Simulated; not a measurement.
Notes on a calculation: PaRe2 (AlB2-type structure)

The computed numbers are results of PBEsol, scalar-relativistic (collinear spin) in a plane-wave PAW code at 420 eV, 8×8×8 k-mesh, Gaussian smearing of 0.05 eV; PAW files: the program's generated set soft_2.

The cell came from substitution into a structure type; no database entry of this phase was matched, which doesn't show that none exists.

The start:

```
Pa Re
1.0
     4.02859    0.00000    0.00000
    -2.01429    3.48886    0.00000
     0.00000    0.00000    4.36200
Pa Re
1 2
Direct
  0.00000 0.00000 0.00000
  0.33333 0.66667 0.50000
  0.66667 0.33333 0.50000
```

Moments typed, the run going on from the state of an earlier one (μB, in the order of the atoms): 0.05, 0.0, 0.0.

The steps in volume:

```tsv
run	level	k-mesh	kind	V (Å³/atom)	P (GPa)	E − E(final) (meV/atom)	gap on the mesh (eV)
1	PBEsol	6×6×4	shape and atoms relaxed, volume fixed	20.44	-1.1	–	metal
2	PBEsol	6×6×4	shape and atoms relaxed, volume fixed	20.29	0.2	–	metal
3	PBEsol	8×8×8	shape and atoms relaxed, volume fixed	20.29	0.3	0.1	metal
4	PBEsol	8×8×8	shape and atoms relaxed, volume fixed	20.37	-0.2	0.0	metal
5	PBEsol	8×8×8	shape and atoms relaxed, volume fixed	20.34	0.0	0.0	metal
```

The final structure (symmetry read at 0.01 Å). Symmetry: P6/mmm, No. 191, hexagonal system. Conventional cell: a = 4.283 Å, b = 4.283 Å, c = 3.841 Å, α = 90.00°, β = 90.00°, γ = 120.00°. Around Pa (site symmetry 6/mmm) lie 12 Re at 3.13 Å. Re (site symmetry -6m2) has 3 Re at 2.47 Å as nearest neighbours. (Shells end 15 % past the nearest neighbour.)

- At the final geometry the gap, band path included, is zero (metallic) and no site carries a moment.
- Against the elements' standard states, run alike and uncorrected, the formation energy is 0.44 eV/atom, so this structure is unstable against them at this level.
- The runs in the table took roughly 6 core-minutes.

**Reading the result.**

The calculation's cell holds 43 valence electrons, an odd number. Without magnetic order each band takes two, so one stays part-filled and the crystal must be a metal. (Only strong correlation, outside this picture, could make a Mott insulator of it.)

Spin–orbit coupling, which matters for such heavy elements, is left out. The run wasn't fully tested for a lower electronic state. The starting moments died out; a magnetic state reached from other starts isn't excluded.
